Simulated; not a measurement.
KNbO3 (cubic perovskite, space group No. 221) at seven volumes, DFT-PBEsol with PAW potentials, scaled uniformly. One row is withheld.

```json
[
 {"V (Å³/atom)": "11.531", "P (GPa)": "22.15"},
 {"V (Å³/atom)": "11.911", "P (GPa)": "?"},
 {"V (Å³/atom)": "12.291", "P (GPa)": "6.20"},
 {"V (Å³/atom)": "12.671", "P (GPa)": "-0.01"},
 {"V (Å³/atom)": "13.051", "P (GPa)": "-5.27"},
 {"V (Å³/atom)": "13.431", "P (GPa)": "-9.73"},
 {"V (Å³/atom)": "13.811", "P (GPa)": "-13.51"}
]
```

Task: Fit the shown pressures and predict the withheld one.

Result: P = (3/2)B₀(x^(7/2) − x^(5/2))[1 + (3/4)(B′ − 4)(x − 1)] with x = (V₀/V)^(2/3). Least squares on the six rows gives V₀ = 12.671 Å³/atom, B₀ = 190 GPa, B′ = 4.49. At V = 11.911, x = 1.0421 and P = 13.51 GPa. The run itself gave 13.52 GPa.

Space group Pm-3m (cubic perovskite). This is a known high-temperature phase of the composition, computed here at zero pressure and temperature. The cell was relaxed with PBEsol under the symmetry of its start; whether a distortion lowers the energy is not shown. The run is not spin-polarised.

Potentials: the later of the program's two PAW sets.
